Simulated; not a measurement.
A run. Input:

Input:
```yaml
crystal:
  lattice:
    - [0.0, 3.036796505, 3.036796505]
    - [3.036796505, 0.0, 3.036796505]
    - [3.036796505, 3.036796505, 0.0]
  atoms:
    - { symbol: Lu, position: [0.0, 0.0, 0.0] }
    - { symbol: Sb, position: [0.5, 0.5, 0.5] }
kpoints:
  mp_grid: { grid: [12, 12, 12] }
  band_path:
    path:
      - [[0.0, 0.0, 0.0], [0.5, 0.0, 0.5], [0.625, 0.25, 0.625]]  # Γ-X-U
      - [[0.375, 0.375, 0.75], [0.0, 0.0, 0.0], [0.5, 0.5, 0.5], [0.5, 0.25, 0.75], [0.5, 0.0, 0.5]]  # K-Γ-L-W-X
    npoints: 18
hamiltonian:
  xc: r2scan
  pseudopotentials: { kind: paw }
scf:
  n_extra_bands: 8
  convergence: { dr2_threshold: 0.0000000001 }
  occupations: { method: gaussian, width: 0.05 }
checkpoint: { write: metal.run }
output:
  forces: true
  stress: true
  eigenvalues: true
  cutoff_correction: 700 eV
  dos:
    e_range: [-15.0, 12.0]
    de: 0.05
    nscf_kmesh: { grid: [18, 18, 18] }
    projected: { site_lists: { cell: [Lu, Sb] } }
```

Output (shortened):

```
Lu: projections on atomic orbitals take those of the free atom [Kr 4d10] 4f14 5s2 5p6 5d1 6s2, of charge +0.00 (hamiltonian.pseudopotentials.projection_atoms) …
Pseudopotential: Lu, paw, valence charge 25
Pseudopotential: Sb, paw, valence charge 15
Functional definition: r2SCAN
Crystal: 2 atoms, lattice volume = 56.011 Å³
Basis set: ecut = 500 eV, 1411 PW (Γ), exchange–correlation on 128×128×128 points (64 copies of the dense FFT grid, shifted against one another)
Bands: 28, of which v1, the nominal top of the filled ones, is band 20 counted from 1 (19 counted from 0)
Symmetry: 48 space group operations
Space group: Fm-3m (ITA 225), of the structure as read, at distance tolerance 3.8e-5 Å
k-points: 72 of 1728
SCF iter   1: F=—  HF=-21245.266199 eV  |F-HF|=—  |Δ(HF+E_count)|=         —  Δρ=7.14e-3  dr2=1.88e-2  dr2_τ=1.33e-2  ethr=1.77e-3  ⟨swp⟩=6.0  Hψ=9074  notcnv=0  defer=19
preconditioner: auto → none
SCF iter   2: F=—  HF=-21245.277578 eV  |F-HF|=—  |Δ(HF+E_count)|=   1.14e-2  Δρ=5.54e-3  dr2=1.15e-2  dr2_τ=2.54e-3  ethr=4.69e-5  ⟨swp⟩=3.0  Hψ=4785  notcnv=0  defer=170
SCF iter   3: F=—  HF=-21245.269363 eV  |F-HF|=—  |Δ(HF+E_count)|=   8.21e-3  Δρ=2.30e-3  dr2=1.12e-3  dr2_τ=1.70e-4  ethr=2.89e-5  ⟨swp⟩=2.2  Hψ=4002  notcnv=0  defer=170
SCF iter   4: F=—  HF=-21245.269818 eV  |F-HF|=—  |Δ(HF+E_count)|=   4.54e-4  Δρ=8.39e-4  dr2=1.36e-4  dr2_τ=1.14e-5  ethr=2.80e-6  ⟨swp⟩=2.0  Hψ=3682  notcnv=0  defer=170
SCF iter   5: F=—  HF=-21245.269886 eV  |F-HF|=—  |Δ(HF+E_count)|=   6.82e-5  Δρ=8.19e-5  dr2=1.62e-6  dr2_τ=1.26e-7  ethr=3.40e-7  ⟨swp⟩=2.0  Hψ=2639  notcnv=0  defer=170
SCF iter   6: F=—  HF=-21245.269888 eV  |F-HF|=—  |Δ(HF+E_count)|=   2.47e-6  Δρ=1.35e-5  dr2=5.10e-8  dr2_τ=1.46e-8  ethr=4.06e-9  ⟨swp⟩=2.0  Hψ=3272  notcnv=0  defer=170
SCF iter   7: F=—  HF=-21245.269888 eV  |F-HF|=—  |Δ(HF+E_count)|=   2.89e-8  Δρ=2.35e-6  dr2=8.40e-10  dr2_τ=2.42e-10  ethr=1.27e-10  ⟨swp⟩=2.0  Hψ=3283  notcnv=0  defer=170
SCF iter   8: F=-21245.269888 eV  HF=-21245.269888 eV  |F-HF|=6.91e-11  |Δ(HF+E_count)|=   3.51e-9  Δρ=2.49e-7  dr2=2.60e-11  dr2_τ=3.78e-12  ethr=1.00e-12  ⟨swp⟩=11.3  Hψ=11127  notcnv=0
SCF 1 converged in 8 iterations: F = -21245.269888 eV  dr2 = 2.60e-11
NSCF: frozen V_eff on 110 k-points
NSCF: frozen V_eff on 195 k-points
SCF converged after 8 iterations
Free energy (F): -21245.269888 eV
Harris-Foulkes:  -21245.269888 eV  (|F-HF|=6.91e-11)
Internal energy: -21245.269483 eV  (E = F + TS)
E sigma→0 (E₀):  -21245.269686 eV
Entropy (-TS):   -0.000405 eV (-0.202 meV/atom)
Estimated correction to a cutoff of 700 eV: -0.002167 eV
Fermi energy:    12.496959 eV
--- Per-component energies (eV) ---
  E_band       = -190.248930
  E_kinetic    = 626.384560
  E_local      = -8546.150814  (includes V_loc(G=0)·N_el)
  E_nonlocal   = 934.085635
  E_hartree    = 3657.461383
  E_xc         = -342.726113
  E_vxc        = -395.739451  (∫ρ·V_xc dr)
  E_paw        = -11986.875454  (= ΣΔE_a)
  E_vpaw       = -146.416590  (= ΣTr[D̂ρ^β])
  E_aug_tail   = 0.000013  (compensation charges beyond the density's cutoff)
  E_vtau       = 22.665172  (kinetic-family band-sum trace: ∫τ·v_τ [+ j·A + Jᵃ·Aᵃ] dr)
  E_ewald      = -5588.632253
  E_core_change = 1.183560  (= ΣΔE_core)
  E_smearing   = -0.000405  (= −TS)
  E_closure    =  0.000000  (closes the sum)
  Σ components = -21245.269888   (vs F -21245.269888, Δ=0.00e0)
  [band-id]    e_kinetic+e_local+e_nonlocal+2·e_hartree+e_vxc+e_vpaw+e_augmentation_tail+e_vtau = -190.248710   (vs E_band -190.248930, Δ=2.20e-4)
--- Forces (eV/Å), atoms counted from 1 ---
  atom   1  Lu     0.00000000     0.00000000     0.00000000
  atom   2  Sb     0.00000000     0.00000000     0.00000000
  max |Σ_I F_I| component: 0.0 eV/Å
--- Stress (GPa, compression-positive) ---
       -0.000435       0.000000       0.000000
        0.000000      -0.000435       0.000000
        0.000000       0.000000      -0.000435
  P = ⅓ Tr σ = -0.0004 GPa (-0.004 kbar)
--- Band table (eV; the first three rows and the last of 72) ---
  k-point 0: bands = ["-45.9766", "-16.4547", "-16.4547", "-16.4137", "-16.4137", "-16.4137", "-15.9823", "-15.9823", "-15.9823", "1.4914", "6.8636", "6.8636", "6.8636", "6.8863", "6.9117", "6.9117", "6.9117", "13.0997", "13.0997", "13.0997", "13.7918", …
  k-point 1: bands = ["-45.9765", "-16.4635", "-16.4635", "-16.4146", "-16.4136", "-16.4136", "-15.9855", "-15.9730", "-15.9730", "1.5756", "6.8630", "6.8659", "6.8659", "6.8871", "6.9105", "6.9105", "6.9117", "12.2287", "12.5702", "12.5702", "13.9542", …
  k-point 2: bands = ["-45.9763", "-16.4863", "-16.4863", "-16.4170", "-16.4130", "-16.4130", "-15.9940", "-15.9493", "-15.9493", "1.8208", "6.8617", "6.8725", "6.8725", "6.8892", "6.9072", "6.9072", "6.9119", "10.9238", "11.8347", "11.8347", "14.2315", …
  k-point 71: bands = ["-45.9750", "-16.5315", "-16.4535", "-16.4150", "-16.4150", "-16.4053", "-16.0143", "-16.0143", "-15.9196", "3.3068", "6.8812", "6.8889", "6.8889", "6.8990", "6.8990", "6.9033", "6.9173", "9.4355", "9.4355", "9.5495", "14.9770", …
```

Cost: around 50 core-seconds (rough) on shared cores.

The first step of the workflow began from a Materials Project structure, measured or hypothetical; the Crystallography Open Database copy checked does not list it. Whether it is the stable phase at ambient conditions was not checked. The r²SCAN relaxation kept the symmetry of its start; whether a distortion lowers the energy is not shown. Spin–orbit coupling is left out wherever it is not named.

Potentials: the later of the program's two PAW sets.

The program is a plane-wave DFT code.
